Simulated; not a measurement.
## MnH2O2: which magnetic state is lowest?

Method: DFT PBE+U, scalar-relativistic, plane waves, PAW.

```xyz
5
Lattice="2.8706 -1.6586 0.0000 2.8706 1.6586 0.0000 -0.0087 0.0000 4.6265" Properties=species:S:1:pos:R:3 pbc="T T T"
Mn    5.2409    0.0000    0.1030
H     3.3183    0.0000    2.1416
H     1.3977    0.0000    2.6886
O     3.3234    0.0000    1.1745
O     1.4021    0.0000    3.6560
```

| Quantity | Value |
| --- | --- |
| plane-wave cutoff | 420 eV |
| Γ-centred k-mesh | 12×12×8 |
| occupation rule | Gaussian smearing, 0.05 eV |
| U_eff on Löwdin-orthogonalised atomic d orbitals | Mn 4 eV |
| list of starting moments (μB, in atom order) | 4 0 0 0 0 |
| check for lower electronic states after the SCF | on |

Site moments are spin moments in atom-centred spheres that scale with the neighbour distance. The states are those that the runs reached from these starts; a lower one can exist. No antiferromagnetic start is among these.

Order the starts by the energy of the state that they reach, lowest first.
A. ferromagnetic
B. no spin

A (0.00 meV/atom), B (822 meV/atom).

```tsv
start	ends	energy above lowest (meV/atom)	site moments (μB)	gap on mesh (eV)	P (GPa)
no spin	non-magnetic	822	none over 0.05	metal	-11.6
ferromagnetic	ferromagnetic	0.00	Mn +4.27	1.67	5.9
```

Cost: 2 runs of about 3.5 core-minutes in all, on Arm Neoverse V1 (shared hosts).